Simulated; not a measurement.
The relaxed structure here is a generated cell of Co: the first start was made by a random draw of sites in a space group, and the end was not matched to a known phase here, so it may be hypothetical. Known forms of Co include space group No. 194.

The end point of a relaxation of Co. The numbers are results of PBE (plane waves to 420 eV, PAW, scalar-relativistic), not measurements.

```cif
data_Co
_chemical_formula_sum 'Co1'
_space_group_name_H-M_alt 'P 1'
_space_group_IT_number 1
_cell_length_a 2.45184
_cell_length_b 2.45184
_cell_length_c 2.30802
_cell_angle_alpha 90.000
_cell_angle_beta 90.000
_cell_angle_gamma 120.000
loop_
_space_group_symop_operation_xyz
  'x, y, z'
loop_
_atom_site_label
_atom_site_type_symbol
_atom_site_fract_x
_atom_site_fract_y
_atom_site_fract_z
_atom_site_occupancy
Co1 Co 0.00000 0.00000 0.00000 1
```

Task: Find the space group and the Wyckoff positions (tolerance 0.01 Å).

Result: Space group P6/mmm (No. 191); a = b = 2.4518 Å, c = 2.3080 Å, α = β = 90.00°, γ = 120.00°

```csv
atom,site,symmetry,x,y,z
Co,1a,6/mmm,0.0000,0.0000,0.0000
```

This is the AFLOW prototype A_hP1_191_a (A_f, as in Sn).

Task: Give the shortest distances between elements (the closest pairs, up to four, under 3.6 Å).

Result: Co–Co 2.31 Å.

- Volume per atom = 12.02 Å³
- Band gap = no gap (metallic)
- Density of states at the Fermi level = about 1.6 states/eV/atom (0.05 eV Fermi–Dirac broadening, 22×22×20 k-mesh)
- Magnetic moment = net 1.79 μB/atom, ferromagnetic

Spin state reached: ferromagnetic (net 1.79 μB/atom), from parallel starting moments; other spin orders were not run from this start.

The run could not lose the symmetry of its start: the end is stationary, and may be a saddle point rather than a minimum.
